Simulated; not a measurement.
An acoustic mirror alternates quarter-wave layers of high and low impedance; the larger the ratio, the fewer layers.

The reference row is bcc W. Each row is paired with the reference. Frequency 3.5 GHz, 4 pairs, polycrystalline averages.

Methods, by column: density: r²SCAN, relaxed cell; longitudinal speed: r²SCAN, elastic tensor, Hill average.

Runs started from generated or typed cells of the structure named: BaHfO3; bcc W; CdS; CsCl (for some of its values). No claim is made that these are known or stable phases: CdZnO2 (P3m1, hP4); MgZn2O3 (P-3m1, hP6). Spin–orbit coupling is left out unless named.

Working rules: Z = ρ v_l; layer = v_l/4f; ratio = larger Z over smaller Z; isolation ≈ 20 × 4 × log₁₀(ratio), up to a constant set by the substrate.

| crystal | density (g/cm³) | v_l (km/s) | impedance (MRayl) | quarter wave (nm) | impedance ratio | isolation (dB) |
|---|---|---|---|---|---|---|
| CdZnO2 (P3m1, hP4) | 6.26 | 4.95 | … | … | … | … |
| BaHfO3 (cubic perovskite) | 8.29 | 6.18 | 51.23 | 441 | 1.979 | 24 |
| Li2O (anti-fluorite) | 2.08 | 9.53 | … | … | … | … |
| bcc W, reference | 19.20 | 5.28 | 101.38 | 377 | 1.000 | 0 |
| α-quartz SiO2 | 2.64 | 6.07 | 16.02 | 434 | 6.328 | 64 |
| CdS (wurtzite) | 4.72 | 4.19 | 19.78 | 299 | 5.125 | 57 |
| CaO (rock salt) | 3.38 | 8.18 | 27.65 | 584 | 3.667 | 45 |
| MgH2 (rutile) | 1.45 | 8.44 | 12.24 | 603 | 8.283 | 73 |
| MgZn2O3 (P-3m1, hP6) | 5.87 | 7.13 | 41.85 | 509 | 2.422 | 31 |
| CsCl (CsCl type) | 3.94 | 2.88 | 11.35 | 206 | 8.932 | 76 |

Problem. Fill in the missing entries.

Solution. 
- CdZnO2 (P3m1, hP4): Z = 6.26 × 4.95 = 30.99 MRayl; quarter wave: 4.95 km/s/(4 × 3.5 GHz) = 354 nm; impedance ratio: larger of 30.99/101.38 and its inverse = 3.271; isolation: 20 × 4 × log₁₀(3.271) = 41 dB.
- Li2O: Z = 2.08 × 9.53 = 19.82 MRayl; quarter wave: 9.53 km/s/(4 × 3.5 GHz) = 681 nm; impedance ratio: larger of 19.82/101.38 and its inverse = 5.115; isolation: 20 × 4 × log₁₀(5.115) = 57 dB.

By impedance ratio (highest first): CsCl (8.932 ± 0.28), MgH2 (8.283 ± 0.26), α-quartz SiO2 (6.328 ± 0.20), CdS (5.125 ± 0.16) ≈ Li2O (5.115 ± 0.16), CaO (3.667 ± 0.12), CdZnO2 (P3m1, hP4) (3.271 ± 0.10), MgZn2O3 (P-3m1, hP6) (2.422 ± 0.077), BaHfO3 (1.979 ± 0.063). The ± follows from allowances picked for this note (density 1 %, longitudinal speed 3 %), carried to first order and added in quadrature, each row's own inputs moving alone; ≈ joins neighbours closer than their two ± added in quadrature.

Sputtered films are textured or amorphous and softer than these crystals; shear waves need a mirror of their own. Where several phases of a formula are at hand, those over 0.1 eV/atom above the lowest were not drawn (by r²SCAN where it compared them, else by the largest value; a layered or molecular lowest phase counts only with a dispersion term); other phases could lie lower still. Rows are a sample by related chemistry or structure, familiar materials first, kept where one row at least reaches a ratio of 2.5. Limits of the draw: impedance over 8 MRayl; for moduli and speeds, an anisotropy index under 2.5, no layered crystals; no unfamiliar magnets, and cubic perovskites only if shown or known to be stable. As a rule kept out of such tables: 4f compounds, open-shell compounds run without a Hubbard term, cells found unstable in the tests at hand, cells close to a higher symmetry, and runs set to a pressure or over 12 % in volume from the crystal's fullest run.
